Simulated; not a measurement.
### Question
K₂PtCl₆ in space group Fm-3m (No. 225; K on 8c, Pt on 4a, Cl on 24e) is relaxed with DFT-HSE06 with PAW potentials. What lattice parameters of the conventional cell result?

### Answer
a = 9.938 Å.

### Question
Give the free coordinates with the occupied sites.

### Answer
In one choice of origin and axes:

```tsv
atom	site	symmetry	x	y	z
K	8c	-43m	0.2500	0.2500	0.2500
Pt	4a	m-3m	0.0000	0.0000	0.0000
Cl	24e	4m.m	0.0000	0.0000	0.2333
```

### Question
Is it a metal or does it have a gap at this level?

### Answer
A gap of 3.33 eV, direct.

The cell is a constructed one: a structure type filled with these elements; the Crystallography Open Database files this formula in space group No. 225, but the cells were not matched. Whether it is the stable phase at ambient conditions was not checked. The cell was relaxed with HSE06 under the symmetry of its start; whether a distortion lowers the energy is not shown. The run is not spin-polarised. The hybrid was solved on a coarse mesh, the path and, where they were found, the r²SCAN edge points; its band edges are the extreme levels among these. Scalar-relativistic: spin–orbit coupling is off unless named, which matters more the heavier the elements.

Potentials: the later of the program's two PAW sets.
